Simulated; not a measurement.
# How far is this SnCl2 from the hull?

Level of theory: DFT PBE, scalar-relativistic, plane waves, PAW. All cells share a 420 eV cutoff and Γ-centred k meshes spaced at most about 0.3 Å⁻¹ (about 0.25 or finer for metals, 2π included). No spin polarisation.

Formation energies are uncorrected and refer to the elements' standard structures at the same level (Cl₂ as a molecule). The references include grey tin.

These are static total energies at zero pressure. No dispersion correction is applied, so the spacing and binding between layers, chains or molecules are poorly described (P-6m2, Pnma), and this can change margins and order among such cells.

The competitors are the elements and 3 reference phases of this chemical system (from databases or known types: SnCl, SnCl2, SnCl4), relaxed at the same level; other known phases may be missing.

The candidate was reached from: random cell.

```
Sn Cl
1.0
     7.61717    0.00000    0.00000
    -3.80858    6.59666    0.00000
     0.00000    0.00000    5.89661
Sn Cl
2 4
Direct
  0.00000 0.00000 0.50000
  0.00000 0.00000 0.00000
  0.81856 0.18144 0.00000
  0.81856 0.63711 0.00000
  0.36289 0.18144 0.00000
  0.33333 0.66667 0.00000
```

**Question.** Where does it stand against these competitors?

**Answer.** Not the lowest form: another structure of the same formula lies lower. Its formation energy is -0.134 eV/atom. The lowest competing phase at this composition is this:

| phase | space group | source | share of atoms | ΔE_f (eV/atom) |
| --- | --- | --- | --- | --- |
| SnCl2 | Pnma (No. 62) | Materials Project | 1.0000 | -1.047 |

The candidate lies 0.91 eV/atom above this phase. The candidate matches no cell in the subsets of the Crystallography Open Database and the Materials Project at hand. A phase this far over the hull is unlikely to be made.
